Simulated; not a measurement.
A starting guess for Zr3Si:

```yaml
crystal:
  lattice:
    - [0.00000, 3.78175, 3.78175]
    - [3.78175, 0.00000, 3.78175]
    - [3.78175, 3.78175, 0.00000]
  atoms:
    - { symbol: Si, position: [0.00000, 0.00000, 0.00000] }
    - { symbol: Zr, position: [0.50000, 0.50000, 0.50000] }
    - { symbol: Zr, position: [0.25000, 0.25000, 0.25000] }
    - { symbol: Zr, position: [0.75000, 0.75000, 0.75000] }
```

### Question
What pressure does plane-wave PAW PBE find here?

### Answer
-18.1 GPa.

### Question
Cell and atoms are relaxed under the start's symmetry. What changes?

### Answer
The volume shrinks by 26.6 % and the energy changes by -529 meV/atom; space group Fm-3m. Structure at the end of this first relaxation, on a coarse k-mesh:
```yaml
crystal:
  lattice:
    - [0.00000, 3.41123, 3.41123]
    - [3.41123, 0.00000, 3.41123]
    - [3.41123, 3.41123, 0.00000]
  atoms:
    - { symbol: Si, position: [0.00000, 0.00000, 0.00000] }
    - { symbol: Zr, position: [0.50000, 0.50000, 0.50000] }
    - { symbol: Zr, position: [0.25000, 0.25000, 0.25000] }
    - { symbol: Zr, position: [0.75000, 0.75000, 0.75000] }
```

A made-up cell: these elements were put on the sites of a structure type; neither database checked (COD, Materials Project) lists it. Its standing as an ambient phase is unchecked. The PBE relaxation kept the symmetry of its start; its stability against distortions is not shown here. The run is not spin-polarised.

Potentials: the later of the program's two PAW sets.
